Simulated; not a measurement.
hypothetical SnSe₂ (2H-MoS2 type, space group P6_3/mmc)

```xyz
6
Lattice="3.7956 0.0000 0.0000 -1.8978 3.2871 0.0000 0.0000 0.0000 12.0254" Properties=species:S:1:pos:R:3 pbc="T T T"
Sn     0.0000     2.1914     3.0063
Sn     1.8978     1.0957     9.0190
Se     0.0000     2.1914     7.3093
Se     1.8978     1.0957     1.2966
Se     1.8978     1.0957     4.7161
Se     0.0000     2.1914    10.7288
```

E(V) scan at fixed shape, V₀ the volume above. The atoms relax within the cell's symmetry.

Calculation: r2SCAN+rVV10 (plane waves to 500 eV, PAW, scalar-relativistic). k mesh 14×14×4 (Γ-centred), Fermi-Dirac smearing 0.05 eV. E stands for the smeared free energy. Compression counts positive. With the shape held, the modulus is that of even scaling; a crystal free to change shape is softer. SnSe2 was placed on the 2H-MoS2 prototype; in this space group it isn't among the measured cells at hand, so it is a hypothetical phase, unless it forms under other conditions; the measured ambient cells at hand have space group No. 164. SnSe2 was relaxed with its symmetry unable to fall. The zero of ΔE is the relaxed starting cell. The last digit holds for this mesh only.

| V (Å³/atom) | ΔE (meV/atom) |
|---|---|
| 23.505 | 16.3 |
| 23.880 | withheld |
| 24.255 | 3.8 |
| 24.631 | 0.9 |
| 25.006 | 0.0 |
| 25.381 | 0.9 |
| 25.756 | 3.4 |
| 26.131 | 7.5 |
| 26.506 | 13.0 |

Q: Fit a third-order Birch-Murnaghan form (E₀, V₀, B₀, B₀′ free) to the given rows and predict ΔE at V = 23.880.

A: Least squares on the 8 given rows: ΔE = E₀ + (9V₀B₀/16)·y²·[2 + (B₀′ − 4)y], y = (V₀/V)^(2/3) − 1, with V₀ = 25.004 Å³/atom, B₀ = 51.66 GPa (160.2 GPa = 1 eV/Å³; the term in eV is multiplied by 1000), B₀′ = 4.77, E₀ = -0.02 meV/atom; root-mean-square residual 0.02 meV/atom. At 23.880 the fit gives 8.9 meV/atom; the calculation gives 8.9 meV/atom, the same to the digits shown. For the pressure the fit gives 2.7 GPa against the computed 2.6 GPa.

(A scan under strain: stresses follow from slopes of the energy per volume, elastic moduli from its curvatures.)
